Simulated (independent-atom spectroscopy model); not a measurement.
## X-ray reflectivity of Al / GaN

Calculated: specular X-ray reflectivity by Parratt recursion with Névot-Croce roughness and Henke factors; no beam divergence or background; θ is the grazing angle of incidence, not 2θ. Photon energy 8047.8 eV; layers from the top.

```
layer  density (g/cm³)  thickness (nm)  roughness of its top (nm)
   Al             2.65             2.2                       0.32
  GaN             6.15       substrate                       0.38
```

```
θ (°)  log₁₀ R
  0.1    -0.01
 0.15    -0.01
  0.2    -0.01
 0.25    -0.02
  0.3    -0.04
 0.35    -0.52
  0.4    -1.15
 0.45    -1.55
  0.5    -1.88
 0.55    -2.17
  0.6    -2.44
 0.65    -2.71
  0.7    -2.97
 0.75    -3.25
  0.8    -3.54
 0.85    -3.86
  0.9    -4.24
 0.95    -4.72
    1    -5.41
 1.05    -5.79
  1.1    -5.22
 1.15    -4.88
  1.2    -4.67
 1.25    -4.55
  1.3    -4.46
 1.35    -4.41
  1.4    -4.37
 1.45    -4.36
  1.5    -4.35
 1.55    -4.36
  1.6    -4.37
 1.65    -4.39
  1.7    -4.42
 1.75    -4.46
  1.8    -4.50
 1.85    -4.55
  1.9    -4.60
 1.95    -4.65
    2    -4.71
 2.05    -4.78
  2.1    -4.85
 2.15    -4.92
  2.2    -5.01
 2.25    -5.09
  2.3    -5.18
 2.35    -5.28
  2.4    -5.38
 2.45    -5.50
  2.5    -5.62
 2.55    -5.74
  2.6    -5.88
 2.65    -6.04
  2.7    -6.21
 2.75    -6.39
  2.8    -6.60
 2.85    -6.84
  2.9    -7.11
 2.95    -7.40
    3    -7.61
 3.05    -7.63
```

The reflectivity stays below one half from 0.35° on. Away from its ends the grid shows 1 minimum deeper than 0.02 in log₁₀ R, and log₁₀ R is -7.6 at 3.05°.
